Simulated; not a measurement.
With plane-wave PAW HSE06, InP in the wurtzite structure (P6_3mc) relaxes to a = 4.167 Å, c = 6.833 Å. In has 4 nearest neighbours from 2.55 Å (tetrahedral); P has 4 nearest neighbours from 2.55 Å (tetrahedral).

The Kohn–Sham gap is 1.44 eV (direct). The valence maximum lies at Γ and the conduction minimum at Γ. Gap from HSE06 with spin–orbit coupling: 1.41 eV (at the special points and the edges found without it).

The bulk modulus is 69.1 GPa. Bader charges are In +0.99, P -0.99 e.

A made-up cell: these elements were put on the sites of a structure type; the Crystallography Open Database copy checked does not list it. It is not the phase usual at ambient conditions (space group No. 216). The cell was relaxed with HSE06 under the symmetry of its start; whether a distortion lowers the energy is not shown. The hybrid was solved on a coarse mesh, the path and, where they were found, the r²SCAN edge points; its band edges are the extreme levels among these. Scalar-relativistic: spin–orbit coupling is off unless named, which matters more the heavier the elements.

Potentials: the later of the program's two PAW sets.
